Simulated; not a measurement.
NbN:
```yaml
crystal:
  lattice:
    - [2.96121, 0.00000, 0.00000]
    - [-1.48060, 2.56448, 0.00000]
    - [0.00000, 0.00000, 2.88234]
  atoms:
    - { symbol: Nb, position: [0.66667, 0.33333, 0.50000] }
    - { symbol: N, position: [0.33333, 0.66667, 0.00000] }
```

Relaxed with PBE. Special points in fractions of this cell's reciprocal vectors: Γ (0.000, 0.000, 0.000); M (0.500, 0.000, 0.000); K (0.333, 0.333, 0.000); A (0.000, 0.000, 0.500); L (0.500, 0.000, 0.500); H (0.333, 0.333, 0.500).

### Question
List the band energies nearest the Fermi level at these points for plane-wave PAW PBE.

### Answer
In eV from the Fermi level; about four levels below and three above (degenerate sets whole), none deeper than 8.9 eV; … stands for higher levels left out; points with the same levels are listed once.

| k | below | above |
|---|---|---|
| Γ | -4.17 -4.17 -3.75 -2.31 | 3.19 3.19 … |
| M | -7.13 -4.64 -3.15 -2.68 | 2.42 3.45 4.24 |
| K | -6.35 -4.99 -4.62 | 0.08 0.88 1.32 |
| A | -3.40 -3.40 -0.23 -0.23 | 2.31 … |
| L | -6.52 -5.49 -5.22 | 0.16 3.88 4.22 |
| H | -7.60 -5.86 -3.17 -0.22 | 3.70 4.24 5.83 |

Space group P-6m2. The first step of the workflow began from a Materials Project structure, measured or hypothetical; the Crystallography Open Database files this formula in space group No. 187, but the cells were not matched. It is not the phase usual at ambient conditions (space group No. 225). Symmetry was held in the PBE relaxation; whether a distortion lowers the energy is not shown. The run is not spin-polarised. Scalar-relativistic: spin–orbit coupling is off unless named, which matters more the heavier the elements.

Potentials: the earlier of the program's two PAW sets.
